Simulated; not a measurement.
Task: Each is relaxed and computed with PBE (plane waves, PAW). Which is the only metal?
A) SiO2, R3m (Si on 3a, O on 3a, O on 3a)
B) SiC, zinc blende
C) BaTiO3, cubic perovskite
D) TiSi, NiAs type

Result: D, TiSi, NiAs type. TiSi: metal; SiC: gap 1.37 eV (indirect); SiO2: gap 3.19 eV (indirect); BaTiO3: gap 1.78 eV (indirect). Constructed cells (a structure type filled with these elements, in neither database checked): TiSi, NiAs type; SiO2, R3m (Si on 3a, O on 3a, O on 3a). Not the usual ambient phase: SiO2, R3m (Si on 3a, O on 3a, O on 3a); BaTiO3, cubic perovskite. Weakly bound layers, chains or molecules computed without a dispersion correction, so cells and soft constants are ill determined: SiO2, R3m (Si on 3a, O on 3a, O on 3a). Unstable at this level: BaTiO3, cubic perovskite. All cells were relaxed under the symmetry of their starts (and spin orders); stability against distortions was not tested throughout. Rows with no word on spin ran without spin polarisation. Spin–orbit coupling is left out wherever it is not named.

Potentials: the later of the program's two PAW sets.
